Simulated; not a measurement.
Stiff and light: specific stiffness

Screening note. The pitch of a micro-beam scales with √(E/ρ), and the ratio of shear to bulk modulus hints at brittleness.

The yardstick is TiN. A doubly clamped beam 5 μm long and 100 nm thick, first flexural mode, no residual stress.

Levels of theory: K, G: PBEsol, elastic tensor, Hill average; density, volume per atom: PBEsol, relaxed cell.

Model: Pugh ratio k = G/K (over about 0.57 points to brittle, under it to ductile behaviour); E = 9KG/(3K + G); bar speed = √(E/ρ); f = 1.028 √(E/ρ) t/L², in MHz for km/s, nm and μm.

```csv
crystal,K (GPa),G (GPa),density (g/cm³),V (Å³/atom),k = G/K,E (GPa),bar speed (km/s),beam frequency (MHz)
Zr3N4 (I-43d),245,142,7.27,10.75,0.58,357.0,7.01,28.8
"Mg3CdO4 (Pm-3m, cP8)",152,89.2,4.89,10.59,0.59,223.8,6.77,27.8
TaSi2 (P6₂22),197,150,9.18,14.30,0.76,358.9,6.25,25.7
NbSi2 (P6₂22),187,149,5.74,14.38,0.80,353.2,7.84,32.2
"MoN (P6₃/mmc, hP8)",382,229,9.31,9.81,0.60,572.6,7.84,32.2
YN (rock salt),172,129,5.97,14.31,0.75,310,7.21,29.6
Ge3N4 (Fd-3m),233,167,6.52,9.96,0.72,404.4,7.88,32.4
"TiN (rock salt), reference",300,202,5.53,9.29,0.67,494.9,9.46,38.9
V2AlC (P6₃/mmc),184,140,5.01,11.68,0.76,335.0,8.18,33.6
```

Runs started from generated or typed cells of the structure named: Zr3N4; TaSi2; YN; Ge3N4; TiN; V2AlC. No claim is made that these are known or stable phases: Mg3CdO4 (Pm-3m, cP8); MoN (P6₃/mmc, hP8). Over 15 meV/atom above the lowest phase of their formula at hand: Ge3N4 (50 meV/atom, PBEsol). Run without spin polarisation: V2AlC. Spin–orbit coupling is left out unless named.

Worked for Ge3N4:

- k = 167/233 = 0.72
- E = 9 × 233 × 167/(3 × 233 + 167) = 404.4 GPa
- bar speed: √(404.4/6.52) = 7.88 km/s
- f = 1.028 × 7.88 × 100/5² = 32.4 MHz

In order of beam frequency, highest first: TiN (38.9 ± 0.84), V2AlC (33.6 ± 0.71), Ge3N4 (32.4 ± 0.69) ≈ NbSi2 (32.2 ± 0.68) ≈ MoN (P6₃/mmc, hP8) (32.2 ± 0.70), YN (29.6 ± 0.63) ≈ Zr3N4 (28.8 ± 0.63), Mg3CdO4 (Pm-3m, cP8) (27.8 ± 0.61), TaSi2 (25.7 ± 0.54). The ± follows from allowances picked for this note (K 5 %, G 5 %, density 1 %), carried to first order and added in quadrature; ≈ joins neighbours closer than their two ± added in quadrature. 0 of the 8 others clearly beat the reference on this figure.

The usual expectation is that K falls with volume per atom (bulk modulus is bond energy per volume, so short bonds count steeply). These rows show that weakly (rank correlation −0.62 over 9 rows); without Mg3CdO4 (Pm-3m, cP8) it is −0.83.

Polycrystal averages of solids that hold B, C, N, O or Si, with a universal anisotropy index under 0.8. Film stress and anchors shift real frequencies, and Pugh's ratio is a rule of thumb. Where several phases of a formula are at hand, those over 0.1 eV/atom above the lowest were not drawn (by r²SCAN where it compared them, else by the largest value; a layered or molecular lowest phase counts only with a dispersion term); other phases could lie lower still. Rows were sampled with a lean to familiar crystals, related or not, whatever their agreement with measurement; tables with many equal figures were not kept. Limits of the draw: G over 60 GPa and over half of K, three elements at most and B, C, N, O or Si among them, no carbonates, anisotropy index under 0.8; for moduli and speeds, an anisotropy index under 2.5, no layered crystals; no unfamiliar magnets, and cubic perovskites only if shown or known to be stable. As a rule kept out of such tables: 4f compounds, open-shell compounds run without a Hubbard term, cells found unstable in the tests at hand, cells close to a higher symmetry, and runs set to a pressure or over 12 % in volume from the crystal's fullest run.
